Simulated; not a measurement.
This cell of hypothetical Ag (diamond) is off equilibrium:

```
CELL_PARAMETERS angstrom
      0.00000     3.10891     3.10891
      3.10891     0.00000     3.10891
      3.10891     3.10891     0.00000
ATOMIC_POSITIONS crystal
  Ag 0.74196 0.74196 0.75804
  Ag 0.50804 0.50804 0.49196
```

These are PBE (plane waves to 420 eV, PAW, scalar-relativistic) values and carry that method's errors. k mesh 13×13×13 (Γ-centred), Fermi-Dirac smearing 0.05 eV. Compression counts positive. With partly filled bands, energies and forces of such displacements shift with the k mesh and the smearing. Ag was placed on the diamond prototype; in this space group it isn't among the measured cells at hand, so it is a hypothetical phase, unless it forms under other conditions; the measured ambient cells at hand have space group No. 225. Ag was relaxed with its symmetry unable to fall.

**Question.** Predict the force on every atom, in eV/Å.

**Answer.** 
```csv
atom,Fx,Fy,Fz
Ag1,0.000,0.000,0.410
Ag2,0.000,0.000,-0.410
```

**Question.** Give the stress tensor in GPa and the pressure.

**Answer.** 
```
    0.3      1.8      0.0
    1.8      0.3      0.0
    0.0      0.0      0.0
```
The pressure, a third of the trace, is 0.2 GPa.

(A displaced cell: forces are minus the slopes of the energy, force constants its curvatures, and phonons follow from these.)
